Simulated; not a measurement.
CuCl:
```cif
data_ClCu
_chemical_formula_sum 'Cu1 Cl1'
_space_group_name_H-M_alt 'P 1'
_space_group_IT_number 1
_cell_length_a 3.83570
_cell_length_b 3.83570
_cell_length_c 3.83570
_cell_angle_alpha 60.000
_cell_angle_beta 60.000
_cell_angle_gamma 60.000
loop_
_space_group_symop_operation_xyz
  'x, y, z'
loop_
_atom_site_label
_atom_site_type_symbol
_atom_site_fract_x
_atom_site_fract_y
_atom_site_fract_z
_atom_site_occupancy
Cu1 Cu 0.25000 0.25000 0.25000 1
Cl1 Cl 0.50000 0.50000 0.50000 1
```

This is the PBE-relaxed structure.

Question: All from the unnamed program at the PBE level (PAW), unless another level is named. Predict the largest static χ(2) component.

Answer: 250 pm/V.

Question: And the Born charges (a third of the trace)?

Answer: Cu +1.14, Cl -1.14 e.

Question: Give the static dielectric constant ε0 (ions relaxed, cell fixed).

Answer: 9.36.

Space group F-43m (zinc blende). Symmetry was held in the PBE relaxation; phonons on a q-mesh show no instability. The run is not spin-polarised.

Potentials: the later of the program's two PAW sets.
